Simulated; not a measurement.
A starting guess for PtSe$_{2}$:

```yaml
crystal:
  lattice:
    - [1.67496, 0.96704, 6.48518]
    - [-1.67496, 0.96704, 6.48518]
    - [0.00000, -1.93407, 6.48518]
  atoms:
    - { symbol: Pt, position: [0.00000, 0.00000, 0.00000] }
    - { symbol: Se, position: [0.75230, 0.75230, 0.75230] }
    - { symbol: Se, position: [0.58100, 0.58100, 0.58100] }
```

Problem. What pressure and largest force component does r²SCAN+D4 (plane waves, PAW) find here?

Solution. 2.7 GPa and 0.22 eV/Å.

Problem. Cell and atoms are relaxed under the start's symmetry. What changes?

Solution. The volume grows by 0.4 % and the energy changes by -121 meV/atom; space group R3m. Structure at the end of this first relaxation, on a coarse k-mesh:
```yaml
crystal:
  lattice:
    - [1.82368, 1.05290, 5.49224]
    - [-1.82368, 1.05290, 5.49224]
    - [0.00000, -2.10580, 5.49224]
  atoms:
    - { symbol: Pt, position: [0.00064, 0.00064, 0.00064] }
    - { symbol: Se, position: [0.75413, 0.75413, 0.75413] }
    - { symbol: Se, position: [0.57853, 0.57853, 0.57853] }
```

A made-up cell: these elements were put on the sites of a structure type; neither database checked (COD, Materials Project) lists it. COD files the formula under space group No. 164. Whether it is the stable phase at ambient conditions was not checked. The r²SCAN+D4 relaxation kept the symmetry of its start; whether a distortion lowers the energy is not shown. The run is not spin-polarised. Spin–orbit coupling is left out wherever it is not named.

Potentials: the earlier of the program's two PAW sets. The files were generated under PBE; for other functionals the program regenerates the frozen cores, and for LDA and PBEsol the local potential too.
